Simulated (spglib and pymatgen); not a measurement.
The cell below is in an arbitrary setting: basis, origin, orientation and order of atoms are not standard.

```cif
data_Ge3Pd6
_chemical_formula_sum 'Ge3 Pd6'
_space_group_name_H-M_alt 'P 1'
_space_group_IT_number 1
_cell_length_a 7.55207
_cell_length_b 6.69314
_cell_length_c 6.69314
_cell_angle_alpha 60.000
_cell_angle_beta 116.304
_cell_angle_gamma 152.408
loop_
_space_group_symop_operation_xyz
  'x, y, z'
loop_
_atom_site_label
_atom_site_type_symbol
_atom_site_fract_x
_atom_site_fract_y
_atom_site_fract_z
_atom_site_occupancy
Ge1 Ge 0.90484 0.92851 0.62593 1
Ge2 Ge 0.90484 0.59517 0.29260 1
Ge3 Ge 0.40484 0.76184 0.95926 1
Pd1 Pd 0.90484 0.52844 0.69266 1
Pd2 Pd 0.90484 0.26184 0.22587 1
Pd3 Pd 0.40484 0.36821 0.35289 1
Pd4 Pd 0.90484 0.99523 0.95926 1
Pd5 Pd 0.40484 0.15546 0.95926 1
Pd6 Pd 0.40484 0.76184 0.56564 1
```

Determine the space group and list the independent atoms.

Hexagonal, point group -6m2, Pearson symbol hP9; the primitive cell holds 9 atoms. Sites, in one of the equivalent choices of origin:

Space group P-62m (No. 189); a = b = 6.6931 Å, c = 3.4979 Å, α = β = 90.00°, γ = 120.00°

```csv
atom,site,symmetry,x,y,z
Ge,2c,-6..,0.3333,0.6667,0.0000
Ge,1b,-62m,0.0000,0.0000,0.5000
Pd,3g,m2m,0.3936,0.3936,0.5000
Pd,3f,m2m,0.0000,0.2666,0.0000
```

Coordinates from mp-423 of the Materials Project (computed, not measured). (spglib and pymatgen; tolerance 0.01 Å.)
